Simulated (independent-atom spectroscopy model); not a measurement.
## X-ray reflectivity of CdTe / La / TiO₂ / Si

Simulated: specular X-ray reflectivity by Parratt recursion with Névot-Croce roughness and Henke factors; no beam divergence or background; θ is the grazing angle of incidence, not 2θ. Photon energy 6930.3 eV; layers from the top.

```tsv
layer	density (g/cm³)	thickness (nm)	roughness of its top (nm)
CdTe	5.04	3.21	0.41
La	5.99	2.12	0.51
TiO₂	4.09	50.5	0.5
Si	2.33	substrate	0.5
```

```tsv
θ (°)	log₁₀ R
0.07	-0.03
0.09	-0.04
0.11	-0.04
0.13	-0.05
0.15	-0.06
0.17	-0.07
0.19	-0.09
0.21	-0.10
0.23	-0.12
0.25	-0.14
0.27	-0.16
0.29	-0.20
0.31	-0.25
0.33	-0.40
0.35	-0.66
0.37	-0.88
0.39	-0.98
0.41	-1.03
0.43	-1.34
0.45	-1.22
0.47	-1.29
0.49	-1.58
0.51	-1.53
0.53	-1.46
0.55	-1.68
0.57	-1.88
0.59	-1.73
0.61	-1.73
0.63	-1.98
0.65	-2.15
0.67	-1.99
0.69	-1.99
0.71	-2.24
0.73	-2.45
0.75	-2.29
0.77	-2.26
0.79	-2.49
0.81	-2.79
0.83	-2.65
0.85	-2.55
0.87	-2.73
0.89	-3.13
0.91	-3.07
0.93	-2.87
0.95	-2.98
0.97	-3.42
0.99	-3.56
1.01	-3.22
1.03	-3.23
1.05	-3.64
```

The reflectivity stays below one half from 0.33° on. Away from its ends the grid shows 8 minima deeper than 0.02 in log₁₀ R, and log₁₀ R is -3.6 at 1.05°.
